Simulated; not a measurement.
The relaxed structure here is a generated cell of MoRu: the first start was made by placing the elements on the sites of a structure type, and the end was not matched to a known phase here, so it may be hypothetical.

A relaxed structure of MoRu. Space group Pmmn (No. 59). The numbers are results of PBEsol (plane waves to 420 eV, PAW, scalar-relativistic), not measurements.

```cif
data_Mo2Ru2
_chemical_formula_sum 'Mo2 Ru2'
_space_group_name_H-M_alt 'Pmmn :1'
_space_group_IT_number 59
_space_group_name_Hall 'P 2 2ab -1ab'
_cell_length_a 2.69751
_cell_length_b 4.43617
_cell_length_c 4.80571
_cell_angle_alpha 90.000
_cell_angle_beta 90.000
_cell_angle_gamma 90.000
loop_
_space_group_symop_operation_xyz
  'x, y, z'
  '-x, -y, z'
  'x+1/2, -y+1/2, -z'
  '-x+1/2, y+1/2, -z'
  '-x+1/2, -y+1/2, -z'
  'x+1/2, y+1/2, -z'
  '-x, y, z'
  'x, -y, z'
loop_
_atom_site_label
_atom_site_type_symbol
_atom_site_symmetry_multiplicity
_atom_site_Wyckoff_symbol
_atom_site_fract_x
_atom_site_fract_y
_atom_site_fract_z
_atom_site_occupancy
Mo1 Mo 2 a 0.00000 0.00000 0.10599 1
Ru1 Ru 2 b 0.00000 0.50000 0.40811 1
```

```yaml
volume_per_atom: 14.38 Å³
density: 11.38 g/cm³
band_gap: no gap (metallic)
Density of states at the Fermi level: about 0.94 states/eV/atom (0.05 eV Fermi–Dirac broadening, 17×11×10 k-mesh)
shortest_distances: Mo–Ru 2.65 Å; Mo–Mo 2.70 Å; Ru–Ru 2.70 Å
k-mesh: 17×11×10
```

Band energies at high-symmetry points (eV from the Fermi level; labels of this space group; no spin-orbit coupling), from −5 eV up to 1.6 eV:

```csv
point,energies
Γ,-4.47 -4.42 -2.15 -2.10 -1.90 -1.89 -1.40 -1.39 -1.00 -0.83 -0.48 -0.42 0.86 1.35 1.50
X,-4.78 -4.78 -4.12 -4.12 -3.47 -3.47 -3.04 -3.04 -2.21 -2.21 -1.22 -1.22 -1.15 -1.15 1.31 1.31
S,-4.77 -4.77 -4.23 -4.23 -2.87 -2.87 -2.50 -2.50 -2.44 -2.44 -1.98 -1.98 -0.36 -0.36 0.08 0.08
Y,-3.92 -3.92 -2.08 -2.08 -1.78 -1.78 -1.71 -1.71 -0.02 -0.02 1.25 1.25
Z,-4.74 -4.10 -3.17 -3.02 -2.96 -2.32 -2.30 -1.65 -1.64 -1.39 -0.56 -0.38 -0.16 0.01 0.01 1.12
U,-4.80 -4.80 -1.96 -1.96 -1.26 -1.26 -1.06 -1.06 -0.10 -0.10
R,-4.00 -4.00 -3.67 -3.67 -0.24 -0.24 0.13 0.13 1.21 1.21 1.37 1.37
T,-4.91 -4.91 -4.42 -4.42 -3.56 -3.56 -2.84 -2.84 -2.01 -2.01 -1.22 -1.22 -1.04 -1.04 0.14 0.14 1.36 1.36
```

No spin polarisation in the result.

The run could not lose the symmetry of its start; a randomly shaken copy of 8 atoms returns to this structure.
